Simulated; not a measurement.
SnO:
```
SnO
1.0
    3.78953     0.00000     0.00000
    0.00000     3.81040     0.00000
    0.00000     0.00000     5.02212
Sn O
2 2
Direct
  0.00000   0.00000   0.27181
  0.50000   0.50000   0.72819
  0.00000   0.50000   0.49902
  0.50000   0.00000   0.50098
```

Relaxed with HSE06. Special points in fractions of this cell's reciprocal vectors: Γ (0.000, 0.000, 0.000); X (0.500, 0.000, 0.000); S (0.500, 0.500, 0.000); Y (0.000, 0.500, 0.000); Z (0.000, 0.000, 0.500); U (0.500, 0.000, 0.500); R (0.500, 0.500, 0.500); T (0.000, 0.500, 0.500).

List the band energies nearest the valence-band maximum at these points for DFT-HSE06 with PAW potentials.

In eV from the valence-band maximum; about four levels below and three above (degenerate sets whole), none deeper than 8.9 eV; points with the same levels are listed once.

| k | below | above |
|---|---|---|
| Γ | -4.40 -4.08 -4.07 0.00 | 2.69 4.64 5.64 |
| X | -5.88 -5.88 -3.05 -3.05 | 3.66 3.66 6.77 6.77 |
| S | -3.35 -3.35 -2.17 -2.17 | 0.75 0.75 5.07 5.07 |
| Y | -5.86 -5.86 -3.07 -3.07 | 3.70 3.70 6.72 6.72 |
| Z | -4.09 -4.08 -3.50 -2.85 | 2.42 3.85 3.94 |
| U | -5.86 -5.86 -2.16 -2.16 | 3.01 3.01 6.45 6.45 |
| R | -3.36 -3.36 -2.85 -2.85 | 2.96 2.96 4.51 4.51 |
| T | -5.84 -5.84 -2.17 -2.17 | 3.00 3.00 6.49 6.49 |

Space group Pmmn. The cell lies within 0.08 Å of space group P4/nmm, so the lower symmetry may be a remainder of the relaxation. Symmetry was held in the HSE06 relaxation. The hybrid was solved on a coarse mesh, the path and, where they were found, the r²SCAN edge points; its band edges are the extreme levels among these. Spin–orbit coupling is left out wherever it is not named.

Potentials: the later of the program's two PAW sets.
